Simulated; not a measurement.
Method: DFT PBE, scalar-relativistic, plane waves, PAW. Collinear spin where magnetic atoms keep a moment.

A search for Ti2GeS3 relaxed 24 candidates briefly (structure types from databases with the species swapped, cells proposed by chemical analogy and random cells on Wyckoff sites, of up to 12 atoms) and refined the best few, then tested the leader with random kicks and phonons.

The zero of energy is the elements' standard structures at the same level; no fitted shifts are applied.

Q: What did the search find?

A: Space group P6_3/mmc (No. 194), hexagonal, a = 3.308 Å, c = 22.898 Å. Ti is surrounded by 6 S at 2.40–2.50 Å; around Ge lie 2 S at 2.65 Å and 6 Ge at 3.31 Å; around S on a site of symmetry -6m2 lie 6 Ti at 2.50 Å; S on a site of symmetry 3m is surrounded by 3 Ti at 2.40 Å and 1 Ge at 2.65 Å. It came from a cell proposed by chemical analogy (P6_3/mmc), after a further fall when its atoms were moved at random. Its energy over the elements is −1.05 eV/atom, and it has no gap on the mesh, with no moments. Its phonons show no imaginary mode at Γ, the only point computed. With its atoms moved at random it came back.

```xyz
12
Lattice="3.3077 0.0000 0.0000 -1.6539 2.8646 0.0000 0.0000 0.0000 22.8977" Properties=species:S:1:pos:R:3 pbc="T T T"
Ti    1.6539    0.9549   15.5542
Ti    1.6539    0.9549   18.7923
Ti    0.0000    1.9097    4.1054
Ti    0.0000    1.9097    7.3435
Ge    0.0000    0.0000    0.0000
Ge    0.0000    0.0000   11.4489
S     0.0000    1.9097   17.1733
S     0.0000    0.0000   20.2510
S     0.0000    0.0000    2.6467
S     0.0000    0.0000    8.8021
S     0.0000    0.0000   14.0956
S     1.6539    0.9549    5.7244
```

It is the lowest that this search found, not a proven ground state; larger cells weren't tried, and a mixture of other phases may lie lower. The reference form of S is held partly by dispersion forces, which this level lacks. The runs of the search kept here took about 160 CPU minutes on AMD EPYC 7R43 64-Core Processor (Zen 3), a shared host. Some candidate types were left out of the draw beforehand, so a known form may be missing.
